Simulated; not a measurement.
GeIr in space group Pnma (No. 62; Ge on 4c, Ir on 4c) at seven volumes, DFT-r²SCAN with PAW potentials, shape and atoms relaxed at each. One row is withheld.

| V (Å³/atom) | P (GPa) |
|---|---|
| 14.222 | 20.61 |
| 14.691 | ? |
| 15.160 | 6.16 |
| 15.628 | -0.01 |
| 16.097 | -4.60 |
| 16.566 | -8.62 |
| 17.035 | -12.05 |

Task: Fit the shown pressures and predict the withheld one.

Result: P = (3/2)B₀(x^(7/2) − x^(5/2))[1 + (3/4)(B′ − 4)(x − 1)] with x = (V₀/V)^(2/3). Least squares on the six rows gives V₀ = 15.649 Å³/atom, B₀ = 173 GPa, B′ = 4.62. At V = 14.691, x = 1.0430 and P = 12.65 GPa. The run itself gave 12.48 GPa.

The workflow started from a Materials Project entry (that database holds measured and hypothetical structures alike); the Crystallography Open Database files this formula in space group No. 62, but the cells were not matched. Its standing as an ambient phase is unchecked. The cell keeps a stress of up to 0.2 GPa. The cell was relaxed with r²SCAN under the symmetry of its start; whether a distortion lowers the energy is not shown. No spin polarisation was allowed. Spin–orbit coupling is left out wherever it is not named.

Potentials: the later of the program's two PAW sets.
